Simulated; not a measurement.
Input file for the program:

Input:
```yaml
crystal:
  lattice:
    - [3.6859838366, 0.0, 0.0]
    - [-1.8429919183, 3.1921556405, 0.0]
    - [0.0, 0.0, 6.7571950007]
  atoms:
    - { symbol: Zr, position: [0.0, 0.0, 0.0] }
    - { symbol: S, position: [0.6666666667, 0.3333333333, 0.7857435687] }
    - { symbol: S, position: [0.3333333333, 0.6666666667, 0.2142564313] }
kpoints:
  mp_grid: { grid: [9, 9, 4] }
basis: { xc_grid: 2 }
hamiltonian:
  xc: pbe
  pseudopotentials: { kind: paw }
scf:
  occupations: { method: gaussian, width: 0.01 }
relax:
  f_tol: 0.01
  max_steps: 60
  cell: { stress_tol: 0.008 }
output: { eigenvalues: true }
```

Output (shortened):

```
Pseudopotential: Zr, paw, valence charge 12
Pseudopotential: S, paw, valence charge 6
Functional definition: PBE
Crystal: 3 atoms, lattice volume = 79.507 Å³
Basis set: ecut = 420 eV, 1547 PW (Γ), exchange–correlation on 50×50×96 points (8 copies of the dense FFT grid, shifted against one another)
Bands: 16, of which v1, the nominal top of the filled ones, is band 12 counted from 1 (11 counted from 0)
Symmetry: 12 space group operations
Space group: P-3m1 (ITA 164), of the structure as read, at distance tolerance 4.3e-5 Å
k-points: 43 of 324
SCF 1 converged in 6 iterations: F = -5992.653114 eV  dr2 = 9.96e-8
relax step   1: F+E_penalty+E_count = -5992.65311444 eV  Δ(F+E_penalty+E_count) = +0.000e0 eV  max|allowed force component| = 1.891e-3 eV/Å  Δτ_max = 0.0000 Å  P = -0.002 GPa  Ω = 79.507 Å³  (6 SCF iters, dr2 threshold 1.00e-7 eV, accepted)
Crystal: 3 atoms, lattice volume = 79.472 Å³
SCF 2 converged in 6 iterations: F = -5992.653116 eV  dr2 = 3.85e-11
relax step   2: F+E_penalty+E_count = -5992.65311598 eV  Δ(F+E_penalty+E_count) = -1.542e-6 eV  max|allowed force component| = 4.043e-3 eV/Å  Δτ_max = 0.0009 Å  P = -0.001 GPa  Ω = 79.472 Å³  energy of the carried Pulay correction = +3.065e-6 eV  (6 SCF …
Crystal: 3 atoms, lattice volume = 79.498 Å³
SCF 3 converged in 7 iterations: F = -5992.653117 eV  dr2 = 5.10e-13
relax step   3: F+E_penalty+E_count = -5992.65311696 eV  Δ(F+E_penalty+E_count) = -2.520e-6 eV  max|allowed force component| = 8.967e-5 eV/Å  Δτ_max = 0.0002 Å  P = +0.002 GPa  Ω = 79.498 Å³  energy of the carried Pulay correction = +7.880e-7 eV  (7 SCF iters, accepted)
Crystal: 3 atoms, lattice volume = 79.506 Å³
SCF 4 converged in 7 iterations: F = -5992.653117 eV  dr2 = 6.81e-14
relax step   4: F+E_penalty+E_count = -5992.65311652 eV  Δ(F+E_penalty+E_count) = +4.413e-7 eV  max|allowed force component| = 2.514e-4 eV/Å  Δτ_max = 0.0001 Å  P = +0.001 GPa  Ω = 79.506 Å³  energy of the carried Pulay correction = +9.147e-8 eV  (7 SCF iters, accepted)
Crystal: 3 atoms, lattice volume = 79.570 Å³
SCF 5 converged in 8 iterations: F = -5992.653112 eV  dr2 = 7.78e-14
relax step   5: F+E_penalty+E_count = -5992.65311234 eV  Δ(F+E_penalty+E_count) = +4.180e-6 eV  max|allowed force component| = 8.983e-4 eV/Å  Δτ_max = 0.0011 Å  P = +0.001 GPa  Ω = 79.570 Å³  energy of the carried Pulay correction = -5.189e-6 eV  (8 SCF iters, accepted)
Crystal: 3 atoms, lattice volume = 79.622 Å³
SCF 6 converged in 8 iterations: F = -5992.653108 eV  dr2 = 4.85e-14
relax step   6: F+E_penalty+E_count = -5992.65310849 eV  Δ(F+E_penalty+E_count) = +3.848e-6 eV  max|allowed force component| = 7.336e-4 eV/Å  Δτ_max = 0.0009 Å  P =  0.000 GPa  Ω = 79.622 Å³  energy of the carried Pulay correction = -9.531e-6 eV  (8 SCF iters, accepted)
Crystal: 3 atoms, lattice volume = 79.622 Å³
SCF 7 converged in 5 iterations: F = -5992.653121 eV  dr2 = 6.22e-14
relax step   7: F+E_penalty+E_count = -5992.65312092 eV  Δ(F+E_penalty+E_count) = -1.243e-5 eV  max|allowed force component| = 7.407e-4 eV/Å  Δτ_max = 0.0000 Å  P = +0.000 GPa  Ω = 79.622 Å³  stress off target by 3.50e-3 GPa  SCF on the basis re-selected at …
SCF converged after 5 iterations
Stability not checked: this state was not tested for a lower state beside it, because too few of the mixer's solves of this state at the end of the SCF gave a …
Free energy (F): -5992.653121 eV
Harris-Foulkes:  -5992.653121 eV  (|F-HF|=9.09e-13)
Internal energy: -5992.653121 eV  (E = F + TS)
E sigma→0 (E₀):  -5992.653121 eV
Fermi energy:    5.571590 eV
--- Per-component energies (eV) ---
  E_band       = -210.937486
  E_kinetic    = 545.621601
  E_local      = -1715.525395  (includes V_loc(G=0)·N_el)
  E_nonlocal   = 134.498820
  E_hartree    = 639.987637
  E_xc         = -356.450097
  E_vxc        = -366.367129  (∫ρ·V_xc dr)
  E_paw        = -4153.774517  (= ΣΔE_a)
  E_vpaw       = -89.140678  (= ΣTr[D̂ρ^β])
  E_aug_tail   = 0.000027  (compensation charges beyond the density's cutoff)
  E_ewald      = -1087.011198
  E_smearing   =  0.000000  (= −TS)
  E_closure    = 0.000000  (closes the sum)
  Σ components = -5992.653121   (vs F -5992.653121, Δ=0.00e0)
--- Forces (eV/Å), atoms counted from 1 ---
  atom   1  Zr     0.00000000     0.00000000     0.00000000
  atom   2  S      0.00000000     0.00000000     0.00074072
  atom   3  S      0.00000000     0.00000000    -0.00074072
  max |Σ_I F_I| component: 3.70e-17 eV/Å
--- Stress (GPa, compression-positive) ---
        0.001839       0.000000       0.000000
        0.000000       0.001839       0.000000
        0.000000       0.000000      -0.003496
  P = ⅓ Tr σ = 0.0001 GPa (0.001 kbar)
--- Band table (eV; the first three rows and the last of 43) ---
  k-point 0: bands = ["-43.9015", "-21.9551", "-21.8091", "-21.8091", "-7.3852", "-6.1813", "1.1547", "2.3806", "2.3806", "4.5891", "4.9912", "4.9912", "6.6775", "6.6775", "7.4944", "10.1705"]
  k-point 1: bands = ["-43.9015", "-21.9551", "-21.8091", "-21.8091", "-7.3626", "-6.2183", "1.3182", "2.3833", "2.3833", "4.2132", "4.9805", "4.9805", "6.6747", "6.6747", "7.6502", "10.2092"]
  k-point 2: bands = ["-43.9015", "-21.9551", "-21.8091", "-21.8091", "-7.3386", "-6.2565", "1.5145", "2.3860", "2.3860", "3.8406", "4.9699", "4.9699", "6.6719", "6.6719", "7.7624", "10.2485"]
  k-point 42: bands = ["-43.8816", "-21.9793", "-21.9793", "-21.8938", "-6.2230", "-6.2230", "1.7983", "1.7983", "1.9829", "3.2638", "3.2638", "3.4053", "7.3861", "8.0836", "8.0836", "10.4258"]
--- Relaxed structure (6 steps of the walk, 5 accepted, 1 SCFs on fresh bases) ---
  F+E_penalty+E_count = -5992.65312092 eV   max|allowed force component| = 7.407e-4 eV/Å   (the final SCF, on the basis selected at the relaxed cell)
  cell:  # Å, volume = 79.6219 Å³
    - [3.685384015923367, 0.0, 4.395479579855258e-19]
    - [-1.8426920079616835, 3.19163618049075, -2.197739789927708e-19]
    - [8.057852111952781e-19, 0.0, 6.76918140200842]
  atoms:
    - { symbol: Zr, position: [0.0, 0.0, 0.0] }
    - { symbol: S, position: [0.6666666666666666, 0.33333333333333337, 0.7860427200181576] }
    - { symbol: S, position: [0.33333333333333337, 0.6666666666666667, 0.21395727998184247] }
```

Cost: about 26 core-seconds (a rough figure) on shared cores.

The cell was relaxed with PBE under the symmetry of its start. The run is not spin-polarised. A crystal of weakly bound layers computed without a dispersion correction: the cell and the soft elastic constants depend strongly on that. Scalar-relativistic: spin–orbit coupling is off unless named, which matters more the heavier the elements.

Potentials: the later of the program's two PAW sets.

The program is a plane-wave DFT code.
